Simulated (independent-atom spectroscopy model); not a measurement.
X-ray reflectivity of Fe / CeO₂ / GaN

Calculated: specular X-ray reflectivity by Parratt recursion with Névot-Croce roughness and Henke factors; no beam divergence or background; θ is the grazing angle of incidence, not 2θ. Photon energy 10000 eV; layers from the top.

| layer | density (g/cm³) | thickness (nm) | roughness of its top (nm) |
| --- | --- | --- | --- |
| Fe | 7.82 | 7.19 | 0.87 |
| CeO₂ | 7.12 | 29.7 | 0.6 |
| GaN | 6.15 | substrate | 0.63 |

| θ (°) | log₁₀ R |
| --- | --- |
| 0.07 | -0.02 |
| 0.09 | -0.02 |
| 0.11 | -0.03 |
| 0.13 | -0.04 |
| 0.15 | -0.04 |
| 0.17 | -0.05 |
| 0.19 | -0.06 |
| 0.21 | -0.07 |
| 0.23 | -0.09 |
| 0.25 | -0.11 |
| 0.27 | -0.16 |
| 0.29 | -0.27 |
| 0.31 | -0.47 |
| 0.33 | -0.61 |
| 0.35 | -0.83 |
| 0.37 | -0.94 |
| 0.39 | -1.08 |
| 0.41 | -1.32 |
| 0.43 | -1.46 |
| 0.45 | -1.54 |
| 0.47 | -1.75 |
| 0.49 | -2.03 |
| 0.51 | -2.11 |
| 0.53 | -2.17 |
| 0.55 | -2.41 |
| 0.57 | -2.68 |
| 0.59 | -2.64 |
| 0.61 | -2.61 |
| 0.63 | -2.77 |
| 0.65 | -2.95 |
| 0.67 | -2.86 |
| 0.69 | -2.78 |
| 0.71 | -2.87 |
| 0.73 | -3.05 |
| 0.75 | -3.09 |
| 0.77 | -3.01 |
| 0.79 | -3.04 |
| 0.81 | -3.22 |
| 0.83 | -3.42 |
| 0.85 | -3.42 |

The reflectivity stays below one half from 0.31° on. Away from its ends the grid shows 3 minima deeper than 0.02 in log₁₀ R, and log₁₀ R is -3.4 at 0.85°.
